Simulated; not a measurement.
# Ra3Ge (antiAuCu3 structure)

The computed numbers are results of PBE, scalar-relativistic (no spin polarisation) in a plane-wave PAW code at 600 eV, 6×6×6 k-mesh, Gaussian smearing of 0.05 eV. The datasets are the program's generated set soft_2.

```
CELL_PARAMETERS angstrom
5.69382 0.00000 0.00000
0.00000 5.69382 0.00000
0.00000 0.00000 5.69382
ATOMIC_POSITIONS crystal
Ra 0.00000 0.50000 0.50000
Ra 0.50000 0.50000 0.00000
Ra 0.50000 0.00000 0.50000
Ge 0.00000 0.00000 0.00000
```

The cell came from substitution into a structure type; no database entry of this phase was matched, which doesn't show that none exists.

Cell and atoms are those of this level's equilibrium.

The cell has space group Pm-3m (read at 0.01 Å). In it the stress is 0.00, 0.00, 0.00, 0.00, 0.00, 0.00 GPa and the largest force component 0.000 eV/Å. Each change below starts from this cell, without further relaxation. Stress is in GPa, positive in compression, in the order xx, yy, zz, yz, xz, xy; energies are counted from the cell above and are free energies with the smearing's entropy, which match forces and stress in a metal.

Q: What happens when atom 3 (Ra) is moved by 0.20 Å along z?

A: The energy changes by 9.0 meV per cell, and the force on it along the shift is -0.098 eV/Å (−F/u = 0.49 eV/Å²). Stress: -0.04, 0.07, 0.05, 0.00, 0.00, 0.00.
| atom | Fx (eV/Å) | Fy | Fz |
| --- | --- | --- | --- |
| Ra1 | 0.000 | 0.000 | -0.116 |
| Ra2 | 0.000 | 0.000 | 0.293 |
| Ra3 | 0.000 | 0.000 | -0.098 |
| Ge4 | 0.000 | 0.000 | -0.079 |
In a harmonic crystal the energy would rise by −½F·u = ½ × 0.49 × 0.20² eV = 9.8 meV, close to the run's value; the rest is anharmonic or numerical.

Q: What stress follows from an engineering strain of 2 % in xz, atoms carried along?

A: 0.01, -0.01, 0.01, 0.00, -0.23, 0.00 GPa; the energy changes by 2.7 meV per cell.
The change of the stress over the strain gives a clamped-atom stiffness of about 11.6 GPa for this component.
In a harmonic crystal the energy would rise by V(½Cε² − σ₀ε), with σ₀ the stress of the unstrained cell, = 2.7 meV, which matches.

Q: A single strain component, atoms carried along, gave the stress -0.22, -0.22, -0.76, 0.00, 0.00, 0.00. Which component, and about how large?

A: An engineering strain of 3 % in zz; the energy changes by 13.3 meV per cell.

Q: All atoms and the cell are disturbed at random:
```xyz
4
Lattice="5.6710 0.0144 -0.0377 0.0144 5.7244 -0.0295 -0.0377 -0.0295 5.6143" Properties=species:S:1:pos:R:3 pbc="T T T"
Ra   -0.0129    3.0281    3.1746
Ra    2.9248    2.9215   -0.2137
Ra    2.7389   -0.2086    2.9903
Ge   -0.0031   -0.0316   -0.4041
```
Give the energy change, the stress and the forces.

A: 475.0 meV per cell; stress 1.32, 0.97, 2.14, 0.17, -0.17, 0.11 GPa.
| atom | Fx (eV/Å) | Fy | Fz |
| --- | --- | --- | --- |
| Ra1 | 0.024 | -0.734 | -0.960 |
| Ra2 | -0.012 | -0.438 | 1.394 |
| Ra3 | 0.038 | 1.057 | -0.626 |
| Ge4 | -0.051 | 0.115 | 0.192 |

Q: All atoms and the cell are disturbed at random:
```
CELL_PARAMETERS angstrom
5.71711 -0.04227 0.00518
-0.04227 5.71610 -0.04522
0.00518 -0.04522 5.69448
ATOMIC_POSITIONS crystal
Ra 0.00136 0.49246 0.48736
Ra 0.51563 0.51022 0.01369
Ra 0.49006 0.00599 0.49092
Ge 0.99295 0.99133 0.00803
```
Give the energy change, the stress and the forces.

A: 26.8 meV per cell; stress -0.04, -0.06, -0.04, 0.20, 0.04, 0.17 GPa.
```tsv
atom	Fx (eV/Å)	Fy	Fz
Ra1	0.008	0.055	0.150
Ra2	0.017	0.052	-0.420
Ra3	-0.007	-0.105	0.159
Ge4	-0.017	-0.003	0.111
```

1 move too small to change the energy by 0.15 meV is left out.

No spin–orbit coupling, a notable omission for heavy elements.

Timing: 6 timed runs behind this (PBE single point; inputs of 4 atoms) needed 27 to 98 s of wall time each (median 70 s), on 2 threads (processor not recorded). The program was a development build.
